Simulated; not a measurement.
Consider the following.

HfSO:
Space group P2₁3 (No. 198); a = 5.6810 Å, b = 5.6810 Å, c = 5.6810 Å, α = 90.00°, β = 90.00°, γ = 90.00°

```csv
atom,site,symmetry,x,y,z
Hf,4a,.3.,0.3201,0.3201,0.3201
S,4a,.3.,0.5812,0.5812,0.5812
O,4a,.3.,0.9048,0.9048,0.9048
```

This is the r²SCAN-relaxed structure.

Question: All from plane-wave PAW r²SCAN, unless another level is named. Estimate the Bader charges.

Answer: Hf +2.52, S -1.20, O -1.33 e.

Space group P2_13. The first step of the workflow began from a Materials Project structure, measured or hypothetical; the Crystallography Open Database copy checked does not list it. Whether it is the stable phase at ambient conditions was not checked. Symmetry was held in the r²SCAN relaxation; whether a distortion lowers the energy is not shown. The run is not spin-polarised. Spin–orbit coupling is left out wherever it is not named.

Potentials: the earlier of the program's two PAW sets. The files were generated under PBE; for other functionals the program regenerates the frozen cores, and for LDA and PBEsol the local potential too.
